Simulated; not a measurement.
Input:

Input:
```yaml
crystal:
  lattice:
    - [5.3245607385, 0.0, 0.0]
    - [-2.6622803693, 4.6112048635, 0.0]
    - [0.0, 0.0, 4.1647964557]
  atoms:
    - { symbol: Ca, position: [0.0, 0.0, 0.0] }
    - { symbol: Zn, position: [0.5, 0.0, 0.5] }
    - { symbol: Zn, position: [0.5, 0.5, 0.5] }
    - { symbol: Zn, position: [0.0, 0.5, 0.5] }
    - { symbol: Zn, position: [0.3333333333, 0.6666666667, 0.0] }
    - { symbol: Zn, position: [0.6666666667, 0.3333333333, 0.0] }
kpoints:
  mp_grid: { grid: [9, 9, 10] }
  band_path:
    path:
      - [[0.0, 0.0, 0.0], [0.5, 0.0, 0.0], [0.3333333333, 0.3333333333, 0.0], [0.0, 0.0, 0.0], [0.0, 0.0, 0.5], [0.5, 0.0, 0.5], [0.3333333333, 0.3333333333, 0.5], [0.0, 0.0, 0.5]]  # Γ-M-K-Γ-A-L-H-A
      - [[0.5, 0.0, 0.5], [0.5, 0.0, 0.0]]  # L-M
      - [[0.3333333333, 0.3333333333, 0.5], [0.3333333333, 0.3333333333, 0.0]]  # H-K
    npoints: 12
hamiltonian:
  xc: r2scan
  pseudopotentials: { kind: paw }
scf:
  n_extra_bands: 12
  convergence: { dr2_threshold: 0.0000000001 }
  occupations: { method: gaussian, width: 0.1 }
checkpoint: { write: metal.run }
output:
  forces: true
  stress: true
  eigenvalues: true
  cutoff_correction: 700 eV
  dos:
    e_range: [-15.0, 12.0]
    de: 0.05
    nscf_kmesh: { grid: [14, 14, 15] }
    projected: { site_lists: { cell: [Ca, Zn] } }
```

Output (shortened):

```
Pseudopotential: Ca, paw, valence charge 10
Pseudopotential: Zn, paw, valence charge 12
Functional definition: r2SCAN
Crystal: 6 atoms, lattice volume = 102.257 Å³
Basis set: ecut = 500 eV, 2595 PW (Γ), exchange–correlation on 160×160×128 points (64 copies of the dense FFT grid, shifted against one another)
Bands: 47, of which v1, the nominal top of the filled ones, is band 35 counted from 1 (34 counted from 0)
Symmetry: 24 space group operations
Space group: P6/mmm (ITA 191), of the structure as read, at distance tolerance 4.7e-5 Å
k-points: 72 of 810
SCF iter   1: F=—  HF=-18451.639457 eV  |F-HF|=—  |Δ(HF+E_count)|=         —  Δρ=2.03e-2  dr2=2.81e-1  dr2_τ=9.07e-3  ethr=1.77e-3  ⟨swp⟩=8.0  Hψ=15983  notcnv=0  defer=111
preconditioner: auto → Kerker (q_TF=auto, 2.561 Å⁻¹)
SCF iter   2: F=—  HF=-18451.639804 eV  |F-HF|=—  |Δ(HF+E_count)|=   3.47e-4  Δρ=2.97e-3  dr2=2.87e-2  dr2_τ=1.00e-3  ethr=4.02e-4  ⟨swp⟩=2.1  Hψ=6670  notcnv=0  defer=397
SCF iter   3: F=—  HF=-18451.627378 eV  |F-HF|=—  |Δ(HF+E_count)|=   1.24e-2  Δρ=4.11e-3  dr2=3.05e-2  dr2_τ=8.34e-5  ethr=4.09e-5  ⟨swp⟩=2.0  Hψ=5633  notcnv=0  defer=397
SCF iter   4: F=—  HF=-18451.620948 eV  |F-HF|=—  |Δ(HF+E_count)|=   6.43e-3  Δρ=1.49e-3  dr2=7.50e-3  dr2_τ=4.53e-5  ethr=4.09e-5  ⟨swp⟩=2.0  Hψ=3631  notcnv=0  defer=397
SCF iter   5: F=—  HF=-18451.619520 eV  |F-HF|=—  |Δ(HF+E_count)|=   1.43e-3  Δρ=6.20e-4  dr2=9.32e-4  dr2_τ=6.47e-6  ethr=1.07e-5  ⟨swp⟩=2.2  Hψ=4512  notcnv=0  defer=397
SCF iter   6: F=—  HF=-18451.619376 eV  |F-HF|=—  |Δ(HF+E_count)|=   1.44e-4  Δρ=2.72e-4  dr2=6.88e-5  dr2_τ=7.68e-7  ethr=1.33e-6  ⟨swp⟩=2.9  Hψ=6080  notcnv=0  defer=386
SCF iter   7: F=—  HF=-18451.619368 eV  |F-HF|=—  |Δ(HF+E_count)|=   8.16e-6  Δρ=1.26e-4  dr2=1.16e-5  dr2_τ=2.40e-7  ethr=9.82e-8  ⟨swp⟩=2.0  Hψ=5459  notcnv=0  defer=383
SCF iter   8: F=—  HF=-18451.619369 eV  |F-HF|=—  |Δ(HF+E_count)|=   8.39e-7  Δρ=2.75e-5  dr2=1.84e-6  dr2_τ=1.18e-8  ethr=1.65e-8  ⟨swp⟩=2.0  Hψ=5278  notcnv=0  defer=383
SCF iter  13: F=-18451.619370 eV  HF=-18451.619370 eV  |F-HF|=0.00e0  |Δ(HF+E_count)|=  9.82e-11  Δρ=1.60e-7  dr2=2.61e-11  dr2_τ=5.09e-13  ethr=1.00e-12  ⟨swp⟩=10.7  Hψ=17698  notcnv=0
SCF 1 converged in 13 iterations: F = -18451.619370 eV  dr2 = 2.61e-11
NSCF: frozen V_eff on 111 k-points
NSCF: frozen V_eff on 192 k-points
SCF converged after 13 iterations
Free energy (F): -18451.619370 eV
Harris-Foulkes:  -18451.619370 eV  (|F-HF|=0.00e0)
Internal energy: -18451.611071 eV  (E = F + TS)
E sigma→0 (E₀):  -18451.615221 eV
Entropy (-TS):   -0.008298 eV (-1.383 meV/atom)
Estimated correction to a cutoff of 700 eV: -0.002798 eV
Fermi energy:    10.104014 eV
--- Per-component energies (eV) ---
  E_band       = 56.284864
  E_kinetic    = 932.703740
  E_local      = -9129.440889  (includes V_loc(G=0)·N_el)
  E_nonlocal   = 3124.888661
  E_hartree    = 3820.375681
  E_xc         = -761.980400
  E_vxc        = -471.598922  (∫ρ·V_xc dr)
  E_paw        = -10088.079520  (= ΣΔE_a)
  E_vpaw       = -2069.261681  (= ΣTr[D̂ρ^β])
  E_aug_tail   = -0.000214  (compensation charges beyond the density's cutoff)
  E_vtau       = 28.242755  (kinetic-family band-sum trace: ∫τ·v_τ [+ j·A + Jᵃ·Aᵃ] dr)
  E_ewald      = -6348.944372
  E_core_change = -1.133759  (= ΣΔE_core)
  E_smearing   = -0.008298  (= −TS)
  E_closure    = 0.000000  (closes the sum)
  Σ components = -18451.619370   (vs F -18451.619370, Δ=0.00e0)
  [band-id]    e_kinetic+e_local+e_nonlocal+2·e_hartree+e_vxc+e_vpaw+e_augmentation_tail+e_vtau = 56.284812   (vs E_band 56.284864, Δ=-5.25e-5)
--- Forces (eV/Å), atoms counted from 1 ---
  atom   1  Ca     0.00000000     0.00000000     0.00000000
  atom   2  Zn     0.00000000     0.00000000     0.00000000
  atom   3  Zn     0.00000000     0.00000000     0.00000000
  atom   4  Zn     0.00000000     0.00000000     0.00000000
  atom   5  Zn     0.00000000     0.00000000     0.00000000
  atom   6  Zn     0.00000000     0.00000000     0.00000000
  max |Σ_I F_I| component: 4.63e-18 eV/Å
--- Stress (GPa, compression-positive) ---
       -0.000448       0.000000       0.000000
        0.000000      -0.000448       0.000000
        0.000000       0.000000      -0.001654
  P = ⅓ Tr σ = -0.0009 GPa (-0.009 kbar)
--- Band table (eV; the first three rows and the last of 72) ---
  k-point 0: bands = ["-32.5788", "-12.7549", "-12.7549", "-12.6986", "-0.0820", "1.5722", "1.8513", "1.8513", "1.9488", "1.9602", "1.9602", "2.1279", "2.1279", "2.2231", "2.2862", "2.2862", "2.2905", "2.4503", "2.4503", "2.6613", "2.6613", "2.6709", …
  k-point 1: bands = ["-32.5786", "-12.7545", "-12.7545", "-12.7028", "0.0083", "1.6019", "1.8167", "1.8746", "1.8746", "1.9737", "1.9737", "2.0357", "2.0357", "2.2947", "2.3603", "2.3603", "2.3727", "2.4133", "2.4133", "2.6490", "2.6999", "2.6999", "2.7880", …
  k-point 2: bands = ["-32.5781", "-12.7533", "-12.7533", "-12.7138", "0.2696", "1.6371", "1.6933", "1.9018", "1.9018", "1.9417", "1.9417", "2.0182", "2.0182", "2.3056", "2.3494", "2.3494", "2.4254", "2.4254", "2.5886", "2.5971", "2.7658", "2.7658", "2.7853", …
  k-point 71: bands = ["-32.5766", "-12.7548", "-12.7548", "-12.7404", "1.7508", "1.7508", "1.8387", "1.8930", "1.8930", "2.0146", "2.0354", "2.1719", "2.1719", "2.2403", "2.2403", "2.4796", "2.4796", "2.5521", "2.5881", "2.6681", "2.6681", "2.6825", …
```

Cost: around 3 core-minutes (rough) on shared cores.

The first step of the workflow began from a Materials Project structure, measured or hypothetical; the Crystallography Open Database copy checked does not list it. Whether it is the stable phase at ambient conditions was not checked. The r²SCAN relaxation kept the symmetry of its start; its stability against distortions is not shown here.

Potentials: the later of the program's two PAW sets.

The program is a plane-wave DFT code.
